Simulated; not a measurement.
The relaxed structure here is a generated cell of SiRu: the first start was made by a random draw of sites in a space group, and the end was not matched to a known phase here, so it may be hypothetical.

One stationary structure of SiRu. Space group P4/mmm (No. 123). Level of theory: PBEsol (plane waves to 420 eV, PAW, scalar-relativistic).

Space group P4/mmm (No. 123); a = b = 3.2853 Å, c = 2.8829 Å, α = β = γ = 90.00°

```json
[
 {"atom": "Ru", "site": "1b", "symmetry": "4/mmm", "x": "0.0000", "y": "0.0000", "z": "0.5000"},
 {"atom": "Si", "site": "1d", "symmetry": "4/mmm", "x": "0.5000", "y": "0.5000", "z": "0.5000"}
]
```

```yaml
volume_per_atom: 15.56 Å³
band_gap: no gap (metallic)
Density of states at the Fermi level: about 1.4 states/eV/atom (0.05 eV Fermi–Dirac broadening, 14×14×16 k-mesh)
shortest_distances: Ru–Si 2.32 Å; Ru–Ru 2.88 Å; Si–Si 2.88 Å
k-mesh: 14×14×16
```

Band energies at high-symmetry points (eV from the Fermi level; labels of this space group; no spin-orbit coupling), from −5 eV up to 3.1 eV:

```csv
point,energies
Γ,-4.41 -3.30 -2.37 0.04 0.04 1.38 1.38
X,-4.45 -2.91 -1.11 -0.09 0.20
M,-3.35 -3.35 -2.61 -0.67 -0.67 -0.23 1.64 1.81
Z,-4.90 -3.77 -2.13 -1.83 -1.83 2.57
R,-3.88 -1.42 -0.06 0.86 2.00
A,-3.58 -3.58 -1.89 -0.87 -0.87 -0.09 0.26
```

No spin polarisation in the result. A magnetic state may lie lower.

The run could not lower the symmetry of its start; a shaken copy of this end point relaxes with PBEsol to P-6m2 (No. 187), 0.99 eV/atom lower.
